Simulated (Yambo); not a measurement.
Yambo run on SiO₂ (space group C2/c, No. 15). The wavefunctions come from this Quantum ESPRESSO step (LDA, PseudoDojo standard norm-conserving files, scalar-relativistic):

```
&CONTROL
  calculation = 'nscf'
  pseudo_dir = './pseudo'
  outdir = './out'
/
&SYSTEM
  ibrav = 0
  nat = 12
  ntyp = 2
  ecutwfc = 84.0
  ecutrho = 336.0
  occupations = 'fixed'
  force_symmorphic = .true.
  nbnd = 254
/
&ELECTRONS
  conv_thr = 1.2000000000000002e-08
  diago_full_acc = .true.
  diago_thr_init = 1e-08
/
ATOMIC_SPECIES
O 15.9990 O.upf
Si 28.0850 Si.upf
CELL_PARAMETERS angstrom
  4.454930000000  -2.437930000000   0.000000000000
  4.454930000000   2.437930000000   0.000000000000
 -3.358979000000   0.000000000000   8.047567000000
ATOMIC_POSITIONS crystal
O   0.420700000000   0.170900000000   0.308770000000
O   0.579300000000   0.829100000000   0.691230000000
O   0.829100000000   0.579300000000   0.191230000000
O   0.170900000000   0.420700000000   0.808770000000
O   0.045050000000   0.954950000000   0.750000000000
O   0.954950000000   0.045050000000   0.250000000000
O  -0.000000000000   0.500000000000   0.500000000000
O   0.500000000000  -0.000000000000   0.000000000000
Si   0.049660000000   0.325720000000   0.313170000000
Si   0.950340000000   0.674280000000   0.686830000000
Si   0.674280000000   0.950340000000   0.186830000000
Si   0.325720000000   0.049660000000   0.813170000000
K_POINTS automatic
2 2 1 0 0 0
```

Yambo input:

```
rim_cut
gw0
dyson
el_el_corr
HF_and_locXC
ppa
em1d
RandQpts= 1000000
RandGvec= 1 Ry
EXXRLvcs= 84 Ry
VXCRLvcs= 336 Ry
Chimod= "HARTREE"
% BndsRnXp
 1 | 253 |
%
NGsBlkXp= 7 Ry
% LongDrXp
 1.0 | 1.0 | 1.0 |
%
PPAPntXp= 27.2114 eV
% GbndRnge
 1 | 253 |
%
GTermKind= "BG"
DysSolver= "n"
ExtendOut
% QPkrange
 1 | 1 | 32 | 33 |
 2 | 2 | 32 | 33 |
 3 | 3 | 32 | 33 |
 4 | 4 | 32 | 33 |
%
```

k points by index: 1 = Γ, 2 = (0, -0.5, 0), 3 = (-0.5, -0.5, 0), 4 = (0.5, 0, 0).

Table of the .qp output:

```
#    K-point    Band    Eo [eV]    E [eV]    E-Eo [eV]    Vxc [eV]    Vnlxc [eV]    Sc|Eo [eV]    Sc|E [eV]    dSc/dw|Eo [eV]    Re(Z)    Im(Z)
#
    1    32    0.000000    -1.806597    -1.806597    -19.64445    -25.56696    3.726711    4.115913    -5.861903    0.822759    -0.001027
    1    33    5.616313    6.975823    1.359510    -9.892647    -5.360065    -2.989172    -3.173072    -3.680667    0.880853    -0.732378E-3
    2    32    -0.273986    -2.110031    -1.836045    -19.52709    -25.49376    3.734110    4.130628    -5.876311    0.822401    -0.001023
    2    33    7.993622    9.628572    1.634950    -11.09092    -6.071591    -3.143565    -3.384377    -4.007761    0.871624    -0.843327E-3
    3    32    -0.087679    -1.903312    -1.815633    -19.69351    -25.65189    3.749845    4.142754    -5.888241    0.822104    -0.001103
    3    33    7.975012    9.731620    1.756607    -12.26942    -6.815712    -3.424017    -3.697101    -4.230099    0.865460    -0.840163E-3
    4    32    -0.273986    -2.110608    -1.836622    -19.52709    -25.49373    3.733521    4.130015    -5.874111    0.822455    -0.001023
    4    33    7.993622    9.628541    1.634919    -11.09092    -6.071592    -3.143585    -3.384406    -4.007993    0.871618    -0.843506E-3
```
(The two width columns are left out.) Convergence of these settings isn't established.

Geometry of the Materials Project entry, not relaxed at this level.

This is not the ordinary phase of the substance.
